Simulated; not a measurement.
An added O started as a split pair with an O atom in rutile TiO2, 73 atoms, charge +1

Computed with DFT, PBEsol, PAW, plane waves.

Input file:

```yaml
crystal:
  lattice:
    - [9.182828, 0.000000, 0.000000]
    - [0.000000, 9.182828, 0.000000]
    - [0.000000, 0.000000, 8.816612]
  atoms:
    - { symbol: Ti, position: [0.999829, 0.998190, 0.999787] }
    - { symbol: Ti, position: [0.998442, 0.999591, 0.335448] }
    - { symbol: Ti, position: [0.003346, 0.997510, 0.666293] }
    - { symbol: Ti, position: [0.997285, 0.499546, 0.998705] }
    - { symbol: Ti, position: [0.998350, 0.500709, 0.333535] }
    - { symbol: Ti, position: [0.000667, 0.502045, 0.668125] }
    - { symbol: Ti, position: [0.498372, 0.000193, 0.996582] }
    - { symbol: Ti, position: [0.497467, 0.000402, 0.331713] }
    - { symbol: Ti, position: [0.501346, 0.998306, 0.669957] }
    - { symbol: Ti, position: [0.497154, 0.497336, 0.003657] }
    - { symbol: Ti, position: [0.500601, 0.498458, 0.336531], spin: 0.2 }
    - { symbol: Ti, position: [0.496976, 0.497510, 0.669873], spin: 0.2 }
    - { symbol: Ti, position: [0.254973, 0.252190, 0.166394] }
    - { symbol: Ti, position: [0.249119, 0.251323, 0.498573] }
    - { symbol: Ti, position: [0.249672, 0.251654, 0.832718] }
    - { symbol: Ti, position: [0.251148, 0.752135, 0.164216] }
    - { symbol: Ti, position: [0.248342, 0.750480, 0.502932] }
    - { symbol: Ti, position: [0.252028, 0.748748, 0.834742] }
    - { symbol: Ti, position: [0.747199, 0.255523, 0.167509] }
    - { symbol: Ti, position: [0.746178, 0.253007, 0.500394], spin: 0.2 }
    - { symbol: Ti, position: [0.751137, 0.247313, 0.832225] }
    - { symbol: Ti, position: [0.752672, 0.751315, 0.166078] }
    - { symbol: Ti, position: [0.748670, 0.754732, 0.501574] }
    - { symbol: Ti, position: [0.753665, 0.750966, 0.835235] }
    - { symbol: O, position: [0.151795, 0.153083, 0.002715] }
    - { symbol: O, position: [0.154154, 0.152806, 0.331985] }
    - { symbol: O, position: [0.152354, 0.151430, 0.665034] }
    - { symbol: O, position: [0.152805, 0.652450, 0.998570] }
    - { symbol: O, position: [0.154479, 0.652289, 0.333082] }
    - { symbol: O, position: [0.152675, 0.652345, 0.663057] }
    - { symbol: O, position: [0.653989, 0.152834, 0.001319] }
    - { symbol: O, position: [0.652794, 0.155116, 0.333204] }
    - { symbol: O, position: [0.652292, 0.152033, 0.666865] }
    - { symbol: O, position: [0.650094, 0.652739, 0.999535] }
    - { symbol: O, position: [0.648986, 0.650609, 0.336663] }
    - { symbol: O, position: [0.656191, 0.653185, 0.666540] }
    - { symbol: O, position: [0.347306, 0.351231, 0.998838] }
    - { symbol: O, position: [0.347900, 0.346694, 0.331972] }
    - { symbol: O, position: [0.345356, 0.350313, 0.665727] }
    - { symbol: O, position: [0.346466, 0.845594, 0.000452] }
    - { symbol: O, position: [0.345407, 0.845331, 0.337114] }
    - { symbol: O, position: [0.348449, 0.847963, 0.666727] }
    - { symbol: O, position: [0.850503, 0.347992, 0.001100] }
    - { symbol: O, position: [0.847890, 0.352361, 0.330684] }
    - { symbol: O, position: [0.847209, 0.349147, 0.667880] }
    - { symbol: O, position: [0.848661, 0.849196, 0.002260] }
    - { symbol: O, position: [0.846993, 0.849241, 0.331871] }
    - { symbol: O, position: [0.849825, 0.848779, 0.665424] }
    - { symbol: O, position: [0.101844, 0.399036, 0.170666] }
    - { symbol: O, position: [0.099469, 0.401732, 0.500479] }
    - { symbol: O, position: [0.098923, 0.400842, 0.834416] }
    - { symbol: O, position: [0.096009, 0.904456, 0.168889] }
    - { symbol: O, position: [0.101180, 0.899993, 0.501719] }
    - { symbol: O, position: [0.096239, 0.905599, 0.837354] }
    - { symbol: O, position: [0.598683, 0.397808, 0.167999] }
    - { symbol: O, position: [0.541759, 0.343879, 0.503441], spin: 0.2 }
    - { symbol: O, position: [0.599229, 0.402778, 0.834368] }
    - { symbol: O, position: [0.600121, 0.900892, 0.166718] }
    - { symbol: O, position: [0.599360, 0.902129, 0.502525] }
    - { symbol: O, position: [0.598888, 0.903039, 0.832401] }
    - { symbol: O, position: [0.404718, 0.094871, 0.164165] }
    - { symbol: O, position: [0.402597, 0.096182, 0.497807] }
    - { symbol: O, position: [0.404999, 0.096305, 0.834176] }
    - { symbol: O, position: [0.404122, 0.598262, 0.166222] }
    - { symbol: O, position: [0.402082, 0.599457, 0.501620] }
    - { symbol: O, position: [0.400260, 0.601292, 0.837106] }
    - { symbol: O, position: [0.904813, 0.102222, 0.162117] }
    - { symbol: O, position: [0.901024, 0.094187, 0.504323] }
    - { symbol: O, position: [0.901233, 0.096511, 0.833578] }
    - { symbol: O, position: [0.908343, 0.597082, 0.166086] }
    - { symbol: O, position: [0.903350, 0.594024, 0.504698] }
    - { symbol: O, position: [0.898198, 0.598973, 0.830805] }
    - { symbol: O, position: [0.652444, 0.458554, 0.501632], spin: 0.2 }
  symmetry: { detect: false }
kpoints:
  mp_grid: { grid: [1, 1, 1], shift: [0.25, 0.25, 0.25] }
hamiltonian:
  xc: pbesol
total_charge: 1
magnetization:
  spin_polarized: true
scf:
  occupations: { method: fermi_dirac, width: 0.01 }
relax:
  f_tol: 0.03
  max_steps: 80
  escape_saddle: false
  adjacent_minimum: "off"
output:
  forces: true
  eigenvalues: true
  populations: true
  charged_corrections: { epsilon: 100 }
```

Started with:

```sh
dft run in.yaml --threads 4 --pin off --max-ram 42750MiB --runs-dir r --events-out ev --progress --plain --backend cuda --devices 0, --max-vram 37GiB
```

Output (machine lines and repeated set-up lines are left out; […] marks rows cut from tables):

```
Pseudopotentials: kind: paw
Functional definition: PBEsol
  exchange = pbesol_x
  correlation = pbesol_c
Crystal: 73 atoms, lattice volume = 743.455 Å³
Basis set: ecut = 420 eV, 14577 PW (Γ), exchange–correlation on 128×128×120 points (8 copies of the dense FFT grid, shifted against one another)
Bands: 364, of which v1, the nominal top of the filled ones, is band 291 counted from 1 (290 counted from 0)
Symmetry: 1 space group operations
k-points: 1
Non-local potential: Ti, projectors of the file, l = 0: 3, l = 1: 2, l = 2: 3, l = 3: 1
Non-local potential: O, projectors of the file, l = 0: 2, l = 1: 2, l = 2: 1
[…]
Initial density: superposition of atomic densities (chi_scale 0.1, normalization cell, long waves kept (reshape's long-wave potential 0.21 eV rms))
Starting moments: Σ|m| = 1 μB on 5 of 73 sites
Initial wavefunctions: pseudopotential atomic-orbital guess
Functional: x = pbesol(κ = 0.804, μ = 0.12345679012345678), c = pbesol(β = 0.046)
SCF iter   1: F=—  HF=-86968.980666 eV  |F-HF|=—  |Δ(HF+E_count)|=         —  Δρ=3.60e-2 (↑3.48e-2 ↓3.60e-2)  dr2=5.37e1  dr2_m=1.18e-1  M=1.000 μB ∫|m|=1.076 μB  β_m=0.30  ethr=3.10e-3  ⟨swp⟩=4.0  Hψ=2564  notcnv=0  defer=6
Mixer restart at iter 1: flushing history
[…]
spin=Collinear: Resta preconditioning applied to the charge; magnetization (m = ρ↑ − ρ↓) channel mixes plain (no charge-response kernel on spin).
SCF iter   2: F=—  HF=-86961.767916 eV  |F-HF|=—  |Δ(HF+E_count)|=    7.21e0  Δρ=2.28e-2 (↑2.22e-2 ↓2.28e-2)  dr2=2.04e1  dr2_m=1.16e-1  M=1.000 μB ∫|m|=1.088 μB  β_m=0.48  ethr=3.10e-3  ⟨swp⟩=2.5  Hψ=1241  notcnv=0  defer=134
[…]
SCF 1 converged in 13 iterations: F = -86959.779203 eV  dr2 = 5.44e-6
[…]
relax step   1: F+E_penalty+E_count = -86959.77920263 eV  Δ(F+E_penalty+E_count) = +0.000e0 eV  max|allowed force component| = 1.322e0 eV/Å  Δτ_max = 0.0000 Å  (13 SCF iters, dr2 threshold 2.25e-5 eV, accepted)
Initial density: handed on by an earlier stage of this run
Starting moments: Σ|m| = 1 μB on 5 of 73 sites; this step starts from the density that it was given
Initial wavefunctions: those handed on with the density
[…]
spin=Collinear: Resta preconditioning applied to the charge; magnetization (m = ρ↑ − ρ↓) channel mixes plain (no charge-response kernel on spin).
[…]
relax step   2: F+E_penalty+E_count = -86960.56181057 eV  Δ(F+E_penalty+E_count) = -7.826e-1 eV  max|allowed force component| = 8.884e-1 eV/Å  Δτ_max = 0.1041 Å  (8 SCF iters, dr2 threshold 1.00e-4 eV, accepted)
[…]
spin=Collinear: Resta preconditioning applied to the charge; magnetization (m = ρ↑ − ρ↓) channel mixes plain (no charge-response kernel on spin).
relax step   3: F+E_penalty+E_count = -86960.85583045 eV  Δ(F+E_penalty+E_count) = -2.940e-1 eV  max|allowed force component| = 2.583e-1 eV/Å  Δτ_max = 0.1021 Å  (8 SCF iters, dr2 threshold 4.93e-5 eV, accepted)
[…]
spin=Collinear: Resta preconditioning applied to the charge; magnetization (m = ρ↑ − ρ↓) channel mixes plain (no charge-response kernel on spin).
the starting moments were not kept: 1 of 5 ended reversed and 2 kept their direction, counting a site from 0.1 of the cell's largest site moment. The largest reversed, site 19 (counted from 0, in the order of the report's site_moments_mub), started with +0.2 μB and closes at -4.0e-3 μB in its sphere.
relax step   4: F+E_penalty+E_count = -86960.88409891 eV  Δ(F+E_penalty+E_count) = -2.827e-2 eV  max|allowed force component| = 2.337e-1 eV/Å  Δτ_max = 0.0730 Å  (8 SCF iters, dr2 threshold 5.64e-6 eV, accepted)
[…]
spin=Collinear: Resta preconditioning applied to the charge; magnetization (m = ρ↑ − ρ↓) channel mixes plain (no charge-response kernel on spin).
the starting moments were not kept: 1 of 5 ended reversed and 2 kept their direction, counting a site from 0.1 of the cell's largest site moment. The largest reversed, site 19 (counted from 0, in the order of the report's site_moments_mub), started with +0.2 μB and closes at -3.9e-3 μB in its sphere.
relax step   5: F+E_penalty+E_count = -86960.89484816 eV  Δ(F+E_penalty+E_count) = -1.075e-2 eV  max|allowed force component| = 1.418e-1 eV/Å  Δτ_max = 0.0431 Å  (9 SCF iters, dr2 threshold 4.62e-6 eV, accepted)
[…]
spin=Collinear: Resta preconditioning applied to the charge; magnetization (m = ρ↑ − ρ↓) channel mixes plain (no charge-response kernel on spin).
[…]
the starting moments were not kept: 1 of 5 ended reversed and 2 kept their direction, counting a site from 0.1 of the cell's largest site moment. The largest reversed, site 19 (counted from 0, in the order of the report's site_moments_mub), started with +0.2 μB and closes at -3.7e-3 μB in its sphere.
SCF 6 converged in 7 iterations: F = -86960.898447 eV  dr2 = 4.94e-6
  greatest PAW one-centre occupation: 0.999 electrons in one spin orbital (limit 2), on the Ti atom at site 1 (counted from 0), in its partial waves of l = 0
relax step   6: F+E_penalty+E_count = -86960.89844700 eV  Δ(F+E_penalty+E_count) = -3.599e-3 eV  max|allowed force component| = 6.194e-2 eV/Å  Δτ_max = 0.0132 Å  (7 SCF iters, dr2 threshold 7.41e-6 eV, accepted)
[…]
preconditioner: auto → Resta (q_TF=auto, 2.618 Å⁻¹)  ε∞=8.8  [insulator: Δε(μ)=0.070 eV  Ē_g=9.627 eV  σ=0.010 eV  W_gap=0.94  n_scr=234 (ndim 8)  ℏωp=26.9 eV  f_vac=0.013  D(μ)=5.61/eV (n_scr^D=18)  ε∞_Penn≈8.8]
spin=Collinear: Resta preconditioning applied to the charge; magnetization (m = ρ↑ − ρ↓) channel mixes plain (no charge-response kernel on spin).
[…]
SCF iter  10: F=—  HF=-86960.904427 eV  |F-HF|=—  |Δ(HF+E_count)|=   3.93e-8  Δρ=2.22e-6 (↑1.92e-6 ↓2.22e-6)  dr2=1.51e-7  dr2_m=5.25e-10  M=0.944 μB ∫|m|=1.276 μB  β_m=0.77  ethr=4.69e-11  ⟨swp⟩=2.0  Hψ=1196  notcnv=0  defer=134
SCF iter  11: F=-86960.904427 eV  HF=-86960.904427 eV  |F-HF|=4.56e-8  |Δ(HF+E_count)|=   9.59e-9  Δρ=1.21e-6 (↑1.12e-6 ↓1.21e-6)  dr2=5.19e-8  dr2_m=8.05e-11  M=0.944 μB ∫|m|=1.276 μB  ethr=1.72e-11  ⟨swp⟩=8.0  Hψ=2739  notcnv=0
the starting moments were not kept: 1 of 5 ended reversed and 2 kept their direction, counting a site from 0.1 of the cell's largest site moment. The largest reversed, site 19 (counted from 0, in the order of the report's site_moments_mub), started with +0.2 μB and closes at -3.8e-3 μB in its sphere.
SCF 7 converged in 11 iterations: F = -86960.904427 eV  dr2 = 5.19e-8
relax step   7: F+E_penalty+E_count = -86960.90442709 eV  Δ(F+E_penalty+E_count) = -5.980e-3 eV  max|allowed force component| = 2.867e-2 eV/Å  Δτ_max = 0.0360 Å  (11 SCF iters, accepted)
SCF converged after 11 iterations
Magnetization: 0.9438 μB (290.9719 up, 290.0281 down)
Absolute magnetization: 1.2763 μB (∫|ρ↑−ρ↓|, with the PAW one-centre terms)
Spin contamination: 0.0013 ħ² per cell (⟨S²⟩ above its minimum at these occupations)
Per-site moments (μB) at R_I (Å): [(-0.0053904920125913075, 0.7831948355040208), (-0.004326233374647273, 0.7790035507325027), (-0.00432066322416301, 0.7793488101711838), (-0.004258192435693287, 0.783923385138078), (-0.0033284072983607734, 0.7911619964696237), (-0.003917639915473175, 0.7926376149089813), (-0.0042577477126969215, 0.7834743256827921), (-0.003921652490561178, 0.7916593060964637), (-0.
Free energy (F): -86960.904427 eV
Harris-Foulkes:  -86960.904427 eV  (|F-HF|=4.56e-8)
Internal energy: -86960.901864 eV  (E = F + TS)
E sigma→0 (E₀):  -86960.903146 eV
Entropy (-TS):   -0.002563 eV (-0.035 meV/atom)
Fermi energy:    9.034957 eV
--- Per-component energies (eV) ---
  E_band       = -4614.769136
  E_kinetic    = 15093.597333
  E_local      = -36896.547961  (includes V_loc(G=0)·N_el)
  E_nonlocal   = 2449.628280
  E_hartree    = 13994.905383
  E_xc         = -5909.355604
  E_vxc        = -7522.859596  (∫ρ·V_xc dr)
  E_paw        = -31933.274522  (= ΣΔE_a)
  E_vpaw       = -5728.520586  (= ΣTr[D̂ρ^β])
  E_aug_tail   = 0.122412  (compensation charges beyond the density's cutoff)
  E_ewald      = -43765.051515
  E_core_change = 5.074331  (= ΣΔE_core)
  E_smearing   = -0.002563  (= −TS)
  E_closure    = 0.000000  (closes the sum)
  E_deformation_potential = 19.169100  (in the stress; not in F)
  Σ components = -86960.904427   (vs F -86960.904427, Δ=0.00e0)
--- Forces (eV/Å), atoms counted from 1 ---
  atom   1  Ti    -0.00421214     0.00442780     0.00079105
  atom   2  Ti     0.00414537    -0.00541781     0.00595644
[…]
  atom  72  O      0.00858797    -0.00452818    -0.00283062
  atom  73  O      0.01661538     0.00901697     0.00539480
  max |Σ_I F_I| component: 6.80e-5 eV/Å
--- Charged-cell corrections in eV (Makov–Payne, q = +1.000 e, ε = 100.000) ---
  F (periodic)     = -86960.904427  (uncorrected; the corrections below are reported, never added to it)
  E_corr1          = +0.022537  (monopole, q²α_M/2εL)
  F Makov-Payne    = -86960.881890  (F + E_corr1; no measured alignment; for a localised charge, not one spread in a band: unchecked)
--- Band table (eV) ---
  k-point 0 ↑: bands = ["-47.3890", "-47.3287", "-47.3266", "-47.3230", "-47.3064", "-47.3048", "-47.2816", "-47.2793", "-47.2714", "-47.2689", "-47.2657", "-47.2633", "-47.2597", "-47.2553", "-47.2473", "-47.2466", "-47.2335", "-47.2096", "-47.2015", "-47.2002", "-47.1837", "-47.1829", "-47.1620", "-47.1613", "-24.1137", "-24.0024", "-23.9792", "-23.9759", "-23.9544", "-23.9445", "-23.9163", "-23 …
  k-point 0 ↓: bands = ["-47.3949", "-47.3337", "-47.3304", "-47.3278", "-47.3120", "-47.3072", "-47.2865", "-47.2852", "-47.2763", "-47.2739", "-47.2706", "-47.2682", "-47.2659", "-47.2616", "-47.2524", "-47.2517", "-47.2399", "-47.2170", "-47.2073", "-47.2061", "-47.1901", "-47.1894", "-47.1684", "-47.1677", "-24.1162", "-24.0066", "-23.9840", "-23.9808", "-23.9589", "-23.9490", "-23.9207", "-23 …
--- Relaxed structure (7 steps of the walk, 7 accepted, 0 SCFs on fresh bases) ---
  F+E_penalty+E_count = -86960.90442709 eV   max|allowed force component| = 2.867e-2 eV/Å
  atoms:
    - { symbol: Ti, position: [0.9959924884226234, 1.0041810991860483, 1.000458103354267] }
    - { symbol: Ti, position: [1.0068699410410789, 0.9916350300135803, 0.3316848104635864] }
    - { symbol: Ti, position: [0.008919616018351175, 0.9935425178558638, 0.6691531126713787] }
    - { symbol: Ti, position: [1.0013409905559079, 0.49749214654710183, 1.0005326690645986] }
    - { symbol: Ti, position: [0.997558847624998, 0.5045940627233998, 0.333329766635135] }
    - { symbol: Ti, position: [-0.004731522344888027, 0.50243077956823, 0.6674900964272821] }
    - { symbol: Ti, position: [0.5029688783671583, -0.0009208005899230351, 1.0002250014950038] }
    - { symbol: Ti, position: [0.4979279542505737, 0.0050731043565137275, 0.33321064101840503] }
    - { symbol: Ti, position: [0.4957041934959045, 1.002921016858662, 0.6674911582281694] }
    - { symbol: Ti, position: [0.49931586315354315, 0.5007562632629283, 0.00044886592305073275] }
    - { symbol: Ti, position: [0.5022118603137501, 0.49633890405825504, 0.3326349702478811] }
    - { symbol: Ti, position: [0.5042611267686764, 0.4983017521411258, 0.6683970202797377] }
    - { symbol: Ti, position: [0.24786423736871838, 0.24915634327664166, 0.16818315364766928] }
    - { symbol: Ti, position: [0.24290759298821507, 0.2564402682932915, 0.501226705046538] }
    - { symbol: Ti, position: [0.24995737056711537, 0.25164078175745447, 0.8342679395949828] }
    - { symbol: Ti, position: [0.2526949360580529, 0.7504793979127576, 0.1670248699757353] }
    - { symbol: Ti, position: [0.2566315892213471, 0.7436716507085035, 0.500508543323115] }
    - { symbol: Ti, position: [0.2500362383955816, 0.747793552677038, 0.8340961002732943] }
    - { symbol: Ti, position: [0.7536256129489799, 0.24955120747976287, 0.16762107515415034] }
    - { symbol: Ti, position: [0.7641215905498676, 0.23618220831871695, 0.5003745851003049] }
    - { symbol: Ti, position: [0.7510209378103986, 0.2467576584485348, 0.8332111047180022] }
    - { symbol: Ti, position: [0.7486534379126648, 0.7502260276715447, 0.1667286450699599] }
    - { symbol: Ti, position: [0.744202331329646, 0.75785355784142, 0.49984938777840004] }
    - { symbol: Ti, position: [0.7510913299663345, 0.7523618467999036, 0.8328588217111234] }
    - { symbol: O, position: [0.14938478785252252, 0.15261442719850693, 0.00044539381523672934] }
    - { symbol: O, position: [0.15095700546369403, 0.15085117108964655, 0.33509864911665554] }
    - { symbol: O, position: [0.1511923100855335, 0.15087772930047738, 0.666403785775296] }
    - { symbol: O, position: [0.15383439379733685, 0.6510147306085516, 1.0008534682229786] }
    - { symbol: O, position: [0.1530493200008936, 0.6513676229622227, 0.3338809489862068] }
    - { symbol: O, position: [0.15329011332285505, 0.6510328728366853, 0.6673500279875412] }
    - { symbol: O, position: [0.6525880861583081, 0.15250672900544812, 0.0008477281127813923] }
    - { symbol: O, position: [0.6573187893481242, 0.1478810039622507, 0.3320937659380131] }
    - { symbol: O, position: [0.6578268048650088, 0.14727460865224185, 0.6692687736438012] }
    - { symbol: O, position: [0.6519985640022059, 0.6521194790234528, 1.0005829667822457] }
    - { symbol: O, position: [0.6466550679411269, 0.6648738278546704, 0.32918479742294854] }
    - { symbol: O, position: [0.6466536652039788, 0.6645901120425559, 0.6723186483894676] }
    - { symbol: O, position: [0.34839858931533024, 0.34845542439539967, 1.0004212284330567] }
    - { symbol: O, position: [0.335926372873258, 0.35386702323477254, 0.32870448421107545] }
    - { symbol: O, position: [0.33566021321985623, 0.35384415856221285, 0.6718485383099155] }
    - { symbol: O, position: [0.3494271089174361, 0.8466416868354785, 0.0002969883090180582] }
    - { symbol: O, position: [0.34939108264005875, 0.8471771709192223, 0.33368193723626566] }
    - { symbol: O, position: [0.3491230712304566, 0.8473855870138528, 0.6672573559418987] }
    - { symbol: O, position: [0.8479438959443757, 0.34787816835720653, 0.00025630438081819724] }
    - { symbol: O, position: [0.8532137180403259, 0.34256032512401985, 0.3317507944262884] }
    - { symbol: O, position: [0.852588757691442, 0.3430880003463983, 0.6689518866432821] }
    - { symbol: O, position: [0.8478470643558718, 0.8511179982177065, 0.0005544365867468218] }
    - { symbol: O, position: [0.8496014974393155, 0.8493071420056355, 0.3346559270098723] }
    - { symbol: O, position: [0.8496795384203604, 0.8494890893820678, 0.6658898541621655] }
    - { symbol: O, position: [0.09467826945709007, 0.40273283503941804, 0.16585386412955316] }
    - { symbol: O, position: [0.09464699507981464, 0.4035744955641519, 0.5005562513068398] }
    - { symbol: O, position: [0.09453662140043373, 0.40298125214761593, 0.8351540878378697] }
    - { symbol: O, position: [0.10030744841751352, 0.9004570947007599, 0.16618215242047502] }
    - { symbol: O, position: [0.10074981544282877, 0.8998203110584994, 0.5004503111623225] }
    - { symbol: O, position: [0.10005087030094195, 0.9001796659606824, 0.8348521415036239] }
    - { symbol: O, position: [0.599519582862431, 0.40119759909109054, 0.1708806809342317] }
    - { symbol: O, position: [0.5443021631376717, 0.3463820646353068, 0.5018331133702061] }
    - { symbol: O, position: [0.5993053222767059, 0.40097022449222364, 0.8301307132375897] }
    - { symbol: O, position: [0.5973842630267615, 0.9059419556427204, 0.16591412023243257] }
    - { symbol: O, position: [0.5968688812408902, 0.9058350057527115, 0.5005238524036557] }
    - { symbol: O, position: [0.5977622387828717, 0.9058250617583056, 0.835218879234942] }
    - { symbol: O, position: [0.4008383552821294, 0.10033607129710448, 0.16794429724257318] }
    - { symbol: O, position: [0.40241525935718, 0.1024591454044617, 0.5005505278488036] }
    - { symbol: O, position: [0.4012397477527296, 0.10022578718213482, 0.8331105720321579] }
    - { symbol: O, position: [0.4045344299106308, 0.5957511405215389, 0.16797169261800385] }
    - { symbol: O, position: [0.4044247460708909, 0.5960950814857019, 0.5005078491329141] }
    - { symbol: O, position: [0.40478076556911735, 0.5959704516544785, 0.8330449352294547] }
    - { symbol: O, position: [0.9041887838667567, 0.09615209292416455, 0.16807463152888458] }
    - { symbol: O, position: [0.9049749997679271, 0.09544293391073551, 0.5005344231714284] }
    - { symbol: O, position: [0.9043188917779967, 0.09629217793144645, 0.8329623425817952] }
    - { symbol: O, position: [0.9002512118247046, 0.5992253931600848, 0.16798894494787064] }
    - { symbol: O, position: [0.8980170670274932, 0.5980405183359476, 0.5005600708229087] }
    - { symbol: O, position: [0.9001539345286519, 0.5995962039387892, 0.8331548803716468] }
    - { symbol: O, position: [0.6541500749235645, 0.45628697031188714, 0.49916282765247305] }
--- Löwdin populations: 73 sites ---
  site symbol       q [e]    m [muB]
     0     Ti     10.6597    -0.0107
     1     Ti     10.6533    -0.0087
[…]
    71      O      6.6207     0.0261
    72      O      6.2719     0.0041
  spilling = 0.003386 (of n_electrons = 581.000000)
```

Total energies depend on the potentials used, so only differences within one code and one set of settings carry meaning.

One k point and one spin start were run, so the state needn't be the lowest, and an added charge can sit in a band of the host.

Time: 16 s of wall time on one NVIDIA H100 with 4 processor threads, on a host shared with other runs; peak host memory 1.5 GiB.
